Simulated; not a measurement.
AlP:
Space group F-43m (No. 216); a = b = c = 5.4786 Å, α = β = γ = 90.00°

| atom | site | symmetry | x | y | z |
|---|---|---|---|---|---|
| P | 4c | -43m | 0.2500 | 0.2500 | 0.2500 |
| Al | 4a | -43m | 0.0000 | 0.0000 | 0.0000 |
(The calculation used a cell of 2 atoms; values per cell refer to that cell.)

Relaxed with r²SCAN.

Task: Tabulate the valence density and the electron localisation function along the shortest P–Al contact (2.37 Å), DFT-r²SCAN with PAW potentials.

Result: 

```csv
distance from P (Å),density (e/Å³),ELF
0.24,0.16,0.00
0.36,0.36,0.07
0.47,0.59,0.42
0.59,0.77,0.77
0.71,0.84,0.89
0.83,0.80,0.93
0.95,0.71,0.94
1.07,0.61,0.94
1.19,0.53,0.95
1.30,0.46,0.94
1.42,0.39,0.94
1.54,0.33,0.90
1.66,0.25,0.74
1.78,0.17,0.32
1.90,0.10,0.04
2.02,0.07,0.01
2.14,0.06,0.04
```

The density is the valence pseudo-density with augmentation charge, so density and ELF within about 1 Å of a nucleus are not all-electron values.

The r²SCAN relaxation kept the symmetry of its start; phonons on a q-mesh show no instability.

Potentials: the later of the program's two PAW sets.
